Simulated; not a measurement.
Al2HgSe4:
```
Al2HgSe4
1.0
   -2.86485     2.86485     5.38746
    2.86485    -2.86485     5.38746
    2.86485     2.86485    -5.38746
Al Hg Se
2 1 4
Direct
  0.25000   0.75000   0.50000
  0.50000   0.50000   0.00000
  0.00000   0.00000   0.00000
  0.12065   0.58266   0.98355
  0.41734   0.40088   0.53799
  0.59912   0.13711   0.01645
  0.86289   0.87935   0.46201
```

This is the PBEsol-relaxed structure. Cartesian axes are those of the cell as given.

Question: All from plane-wave PAW PBEsol, unless another level is named. Predict the hole effective mass, band 1 of 2 at the edge.

Answer: 0.94 along x, 0.72 along z (mₑ).

Question: Give the HSE06 gap on the PBEsol cell.

Answer: 2.46 eV.

Question: Predict the electron effective mass with spin–orbit coupling.

Answer: 0.13, 0.13, 0.26 mₑ (principal values).

Space group I-4. The first step of the workflow began from a Materials Project structure, measured or hypothetical; the Crystallography Open Database files this formula in space group No. 82, but the cells were not matched. Its standing as an ambient phase is unchecked. The PBEsol relaxation kept the symmetry of its start; whether a distortion lowers the energy is not shown. Scalar-relativistic: spin–orbit coupling is off unless named, which matters more the heavier the elements.

Potentials: the later of the program's two PAW sets.
